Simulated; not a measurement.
**Ba2Hg: strain energy, fitted**

Ba2Hg, I4/mmm, a = 4.146 Å, c = 14.817 Å. The structure is a COD entry; whether it is the stable form wasn't checked. The program: PBEsol, PAW, 420 eV, Γ-centred 8×8×4 mesh on 6 atoms, Gaussian smearing 0.10 eV; no spin polarisation. Series: uniaxial strain along a, with b, c and atoms relaxed; x is the strain in per cent. y is the free energy over the unstrained cell, V0 = 42.458 Å³/atom.

```tsv
x (%)	y (meV/atom)
-6.0	?
-4.0	5.99
-2.0	1.25
0.0	0.00
2.0	1.71
4.0	6.15
6.0	13.12
```

**Question.** Fit y = c2 x² + c3 x³ to the other rows, turn c2 into a modulus, and predict the missing energy.

**Answer.** Least squares on the rows shown. y = 0.3724 x² − 0.0008654 x³. In eV per unit strain² c2 is 3.724; this is Young's modulus along the axis (E = ½ Y V0 ε²): 2 × 3.724 × 160.2 / (42.458) = 28 GPa. The unstrained cell keeps some stress along the strain, worth a slope of 0.22 meV/atom per %, which the form leaves out. With a term in x⁴ added, the coefficient of x² becomes 0.3942, 6 % more, which shows how far this figure hangs on the form. At x = -6.0 the fit asked for gives 13.59 meV/atom. The run gave 14.70 meV/atom, so the fit is 1.11 meV/atom too low, 7.6 % of the span of the series, against an rms of 0.19 meV/atom on the fitted rows. The row lies outside the fitted range. With a term in x⁴ added, a fit to the same known rows predicts 12.53 meV/atom, further off still.

Spin–orbit coupling is left out, which can shift energies with elements as heavy as these.

Wall-clock times with 6 atoms in the input, where recorded: PBEsol single point, 28 s; PBEsol cell relaxation (6 runs), 3.5 to 5.5 min each. They ran on one thread of Arm Neoverse V1. Launch command: `dft run input.yaml --threads 1 --pin off --max-ram 2560MiB --backend cpu --events-out ev --progress --plain --runs-dir out`. This isn't a like-for-like benchmark. The hosts were shared with other jobs. The program was a development build.
